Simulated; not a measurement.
How far is this ScAl4N from the hull?

These are results of an electronic-structure code, DFT PBE, scalar-relativistic, plane waves, PAW, not measurements. Settings: cutoff 420 eV, Γ-centred meshes spaced at most about 0.3 Å⁻¹, and about 0.25 Å⁻¹ or finer for metals (2π included), Gaussian smearing. No spin polarisation.

The zero of energy is the elements' standard structures at the same level (N₂ as a molecule); no fitted shifts are applied.

Temperature and zero-point effects are left out.

The competitors are the elements and 12 reference phases of this chemical system (from databases or known types, among them AlN, Sc2Al, Sc3Al, Sc3AlN, Sc3AlN4, ScAl, ScAl2, ScAl3), relaxed at the same level; some compounds that the Crystallography Open Database lists aren't among them, so the margin is a lower bound.

The candidate was reached from: CeAlNi4 type (P-6m2).

```
Sc Al N
1.0
     6.46373    0.00000    0.00000
    -3.23187    5.59775    0.00000
     0.00000    0.00000    2.80373
Sc Al N
1 4 1
Direct
  0.66667 0.33333 0.00000
  0.33333 0.66667 0.00000
  0.72836 0.86418 0.50000
  0.13582 0.86418 0.50000
  0.13582 0.27164 0.50000
  0.00000 0.00000 0.00000
```

The lowest competing mixture at this composition:

```tsv
phase	space group	source	share of atoms	ΔE_f (eV/atom)
AlN	P6_3mc (No. 186)	COD	0.3333	-1.368
ScAl3	Pm-3m (No. 221)	Materials Project	0.6667	-0.453
```

Task: What are the hull's energy here, the candidate's formation energy and its margin?

Result: The hull lies at -0.758 eV/atom, the weighted sum of the last column. The candidate has 0.052 eV/atom, which is at least 0.81 eV/atom above it. The candidate matches no cell in the subsets of the Crystallography Open Database and the Materials Project at hand. A phase this far over the hull is unlikely to be made.
